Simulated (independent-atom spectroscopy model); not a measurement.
## X-ray reflectivity of In / SiC / CaF₂ / Si

Model calculation of the specular X-ray reflectivity by Parratt recursion with Névot-Croce roughness and Henke factors; no beam divergence or background; θ is the grazing angle of incidence, not 2θ. Photon energy 17479.3 eV; layers from the top.

```tsv
layer	density (g/cm³)	thickness (nm)	roughness of its top (nm)
In	6.57	17.2	0.55
SiC	2.84	40.3	0.38
CaF₂	3	3.92	0.26
Si	2.33	substrate	0.89
```

```
θ (°)  log₁₀ R
 0.06    -0.01
 0.07    -0.01
 0.08    -0.01
 0.09    -0.02
  0.1    -0.02
 0.11    -0.02
 0.12    -0.04
 0.13    -0.05
 0.14    -0.08
 0.15    -0.12
 0.16    -0.24
 0.17    -0.41
 0.18    -0.82
 0.19    -1.54
  0.2    -1.82
 0.21    -1.56
 0.22    -1.29
 0.23    -1.36
 0.24    -1.45
 0.25    -1.53
 0.26    -1.87
 0.27    -2.33
 0.28    -2.55
 0.29    -2.89
  0.3    -2.41
 0.31    -2.19
 0.32    -2.20
 0.33    -2.16
 0.34    -2.16
 0.35    -2.36
 0.36    -2.63
 0.37    -2.82
 0.38    -3.27
 0.39    -3.64
  0.4    -3.19
 0.41    -3.04
 0.42    -2.88
 0.43    -2.75
 0.44    -2.77
 0.45    -2.88
 0.46    -2.98
 0.47    -3.16
 0.48    -3.53
 0.49    -3.95
  0.5    -4.15
 0.51    -3.95
 0.52    -3.58
 0.53    -3.40
 0.54    -3.34
 0.55    -3.31
```

The reflectivity stays below one half from 0.17° on. Away from its ends the grid shows 4 minima deeper than 0.02 in log₁₀ R, and log₁₀ R is -3.3 at 0.55°. Above the critical angle this step would barely resolve the fastest fringes.
